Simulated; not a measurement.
KI:
```xyz
2
Lattice="0.0000 3.5459 3.5459 3.5459 0.0000 3.5459 3.5459 3.5459 0.0000" Properties=species:S:1:pos:R:3 pbc="T T T"
K      0.0000     0.0000     0.0000
I      3.5459     3.5459     3.5459
```

Relaxed with r²SCAN.

Give charges and volumes of the independent atoms from Bader basins, r²SCAN (plane waves, PAW).



```tsv
atom	Bader charge (e)	Bader volume (Å³)
K1	+0.84	23.6
I2	-0.84	65.0
```

Space group Fm-3m (rock salt). Symmetry was held in the r²SCAN relaxation; of distortions, only those at the zone centre were tested. Spin–orbit coupling is left out wherever it is not named.

Potentials: the later of the program's two PAW sets.
